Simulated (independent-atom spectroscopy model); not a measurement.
## Ion backscattering of SrTiO₃

Material: SrTiO₃, density 5.12 g/cm³ (nominal value). Simulated ion backscattering from a thin film (Rutherford cross sections with L'Ecuyer screening, mean atomic weights, no energy loss or resonances); ideal resolution, and atoms about as light as the ion give no peak.

Conditions: 2.3 MeV ⁴He ions, scattering angle 150°.

```csv
energy (keV),assignment,relative intensity,kinematic factor,cross section (b/sr)
885,O,12.0,0.3848,0.0643
1682,Ti,33.3,0.7314,0.537
1939,Sr,100.0,0.8431,1.61
```

Problem. How do the shares of the listed intensity compare with the atomic fractions?

Solution. Sr: 68.8 % of the intensity, 20.0 % of the atoms; Ti: 22.9 % of the intensity, 20.0 % of the atoms; O: 8.2 % of the intensity, 60.0 % of the atoms. The Rutherford cross section grows roughly as Z².
